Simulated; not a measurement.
RaCd in the CuAu-type structure

The computed numbers are results of PBE, scalar-relativistic (no spin polarisation) in a plane-wave PAW code at 600 eV, Γ-centred 8×8×8 mesh, 0.05 eV Gaussian smearing. The datasets are the program's generated set soft_2.

```xyz
2
Lattice="4.3663 0.0000 0.0000 0.0000 4.3663 0.0000 0.0000 0.0000 4.4276" Properties=species:S:1:pos:R:3 pbc="T T T"
Ra    0.0000    0.0000    0.0000
Cd    2.1831    2.1831    2.2138
```

The start was a prototype's sites filled with these elements, not a measured cell.

The cell is relaxed to zero pressure at this level.

The cell has space group P4/mmm (read at 0.01 Å). In it the stress is 0.00, 0.00, 0.06, 0.00, 0.00, 0.00 GPa and the largest force component 0.000 eV/Å. Each change below starts from this cell, without further relaxation. Stress is in GPa, positive in compression, in the order xx, yy, zz, yz, xz, xy; energies are counted from the cell above and are free energies with the smearing's entropy, which match forces and stress in a metal.

Task: What happens when atom 1 (Ra) is moved by 0.20 Å along z?

Result: The energy changes by 26.8 meV per cell, and the force on it along the shift is -0.267 eV/Å (−F/u = 1.34 eV/Å²). Stress: 0.21, 0.21, 0.12, 0.00, 0.00, 0.00.
```
atom  Fx (eV/Å)     Fy      Fz
 Ra1      0.000  0.000  -0.267
 Cd2      0.000  0.000   0.267
```
In a harmonic crystal the energy would rise by −½F·u = ½ × 1.34 × 0.20² eV = 26.7 meV, which matches.

Task: One atom was moved along a Cartesian axis, and these forces appeared. Which atom, and about how far?
```
atom  Fx (eV/Å)      Fy     Fz
 Ra1      0.000   0.158  0.000
 Cd2      0.000  -0.158  0.000
```

Result: Atom 2 (Cd) is moved by 0.12 Å along y; the energy changes by 9.5 meV per cell. Moving the other atom the opposite way is the same thing.

Task: What stress follows from an engineering strain of -1 % in zz, atoms carried along?

Result: 0.19, 0.19, 0.23, 0.00, 0.00, 0.00 GPa; the energy changes by 0.8 meV per cell.
The change of the stress over the strain gives a clamped-atom stiffness of about 16.9 GPa for this component, a secant value that lies under the elastic constant in tension and over it in compression, by several per cent for each per cent of strain.

Task: What stress follows from an engineering strain of 1 % in xx, atoms carried along?

Result: -0.12, -0.20, -0.12, 0.00, 0.00, 0.00 GPa; the energy changes by 0.3 meV per cell.
The change of the stress over the strain gives a clamped-atom stiffness of about 12.1 GPa for this component, a secant value that lies under the elastic constant in tension and over it in compression, by several per cent for each per cent of strain.

Task: All atoms and the cell are disturbed at random:
```xyz
2
Lattice="4.3274 0.0149 0.0284 0.0149 4.4068 -0.0145 0.0288 -0.0147 4.3779" Properties=species:S:1:pos:R:3 pbc="T T T"
Ra   -0.0318   -0.0150    0.0047
Cd    2.2173    2.2185    2.1912
```
Give the energy change, the stress and the forces.

Result: 5.0 meV per cell; stress 0.17, 0.28, 0.27, 0.11, -0.20, -0.09 GPa.
```tsv
atom	Fx (eV/Å)	Fy	Fz
Ra1	0.087	0.039	-0.017
Cd2	-0.087	-0.039	0.017
```

Task: All atoms and the cell are disturbed at random:
```
CELL_PARAMETERS angstrom
4.44366 0.01059 -0.07421
0.01059 4.39424 0.01134
-0.07526 0.01150 4.50765
ATOMIC_POSITIONS crystal
Ra 0.02262 0.01704 0.99395
Cd 0.47738 0.48296 0.50605
```
Give the energy change, the stress and the forces.

Result: 46.3 meV per cell; stress -0.43, -0.41, -0.31, -0.11, 0.31, 0.17 GPa.
```tsv
atom	Fx (eV/Å)	Fy	Fz
Ra1	-0.217	-0.173	0.035
Cd2	0.217	0.173	-0.035
```

These numbers lack spin–orbit coupling.

Time and hardware: 7 timed runs behind this (PBE single point; inputs of 2 atoms) took 22 s to 1.7 min of wall time each (median 60 s), on 2 threads (processor not recorded). Launch command: `dft run input.yaml --threads 2 --pin off --max-ram 2662MiB --backend cpu --events-out ev --progress --plain --runs-dir out`. The program was a development build.
